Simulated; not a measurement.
When a metal or semiconductor film converts to its oxide, the product takes more or less room than the layer it consumed. Under 1 the scale is porous; far over 2 it tends to buckle or spall.

The yardstick is sapphire. A film 10 nm thick converts fully, free to grow only along its normal.

Where the numbers come from: volume per atom: PBEsol, relaxed cell; the element's atomic volume: PBEsol, the element in its room-temperature structure; ΔH_f: PBEsol, 0 K, against the elements in the same set-up, no fitted corrections.

Runs started from generated or typed cells of the structure named: IrO2; sapphire. No claim is made that these are known or stable phases: WO3 (P4/nmm, tP8); In2O3 (corundum). Spin–orbit coupling is left out unless named. ΔH_f counts from the lowest computed solid of each element, oxygen or nitrogen as a molecular crystal: Al (Fm-3m), In (I4/mmm), Ir (Fm-3m), O (C2/m, antiferromagnetic), W (Im-3m).

| crystal | V (Å³/atom) | atoms per host atom | V of the element (Å³/atom) | ΔH_f (eV/atom) |
|---|---|---|---|---|
| WO3 (P4/nmm, tP8) | 13.89 | 4.000 | 15.69 | −2.152 |
| In2O3 (corundum) | 12.75 | 2.500 | 25.56 | −1.586 |
| IrO2 (rutile) | 10.51 | 3.000 | 14.05 | −0.841 |
| sapphire (α-Al2O3), reference | 8.56 | 2.500 | 16.17 | −3.055 |

Model: volume per host atom = V × atoms per host atom; ratio = product volume per host atom/element's volume; thickness = start × ratio.

Task: Compute product volume per host atom, Pilling–Bedworth ratio and final thickness for WO3 (P4/nmm, tP8), showing the steps.

Result: 
product volume per host atom: 13.89 × 4.000 = 55.560 Å³; Pilling–Bedworth ratio: 55.560/15.69 = 3.541; final thickness: 10 × 3.541 = 35.4 nm.

Task: Which order results for Pilling–Bedworth ratio (lowest first)?

Result: The same steps for every row:

```
crystal                        product volume per host atom (Å³)  Pilling–Bedworth ratio  final thickness (nm)
-----------------------------  ---------------------------------  ----------------------  --------------------
WO3 (P4/nmm, tP8)                                         55.560                   3.541                  35.4
In2O3 (corundum)                                          31.875                   1.247                  12.5
IrO2 (rutile)                                             31.530                   2.244                  22.4
sapphire (α-Al2O3), reference                             21.400                   1.323                  13.2
```

In order of Pilling–Bedworth ratio, lowest first: In2O3 (corundum) (1.247 ± 0.041), sapphire (1.323 ± 0.044), IrO2 (2.244 ± 0.074), WO3 (P4/nmm, tP8) (3.541 ± 0.12). The ± follows from allowances picked for this note (volume per atom 1 %, element's atomic volume 1 %, 3 % for the model), carried to first order and added in quadrature; ≈ joins neighbours closer than their two ± added in quadrature.

Under 1: none. From 1 to 2: In2O3 (corundum), sapphire. Over 2: WO3 (P4/nmm, tP8), IrO2.

Grown layers are often amorphous and less dense than these crystals (thermal SiO2 exceeds the quartz figure). Phases over 50 meV/atom above the lowest one at hand were not drawn (by r²SCAN where it compared them, else by the largest value; a layered or molecular lowest phase counts only with a dispersion term); other phases could lie lower still. Each row is the phase named, which need not be the stable one under ambient conditions. Rows were sampled with a lean to familiar crystals, related or not, whatever their agreement with measurement; tables with many equal figures were not kept. Limits of the draw: ΔH_f under −0.1 eV/atom, no layered crystals; for ΔH_f, runs without a dispersion term, no Mn, and elements whose lowest cell is their usual one. As a rule kept out of such tables: 4f compounds, open-shell compounds run without a Hubbard term, cells found unstable in the tests at hand, cells close to a higher symmetry, and runs set to a pressure or over 12 % in volume from the crystal's fullest run.
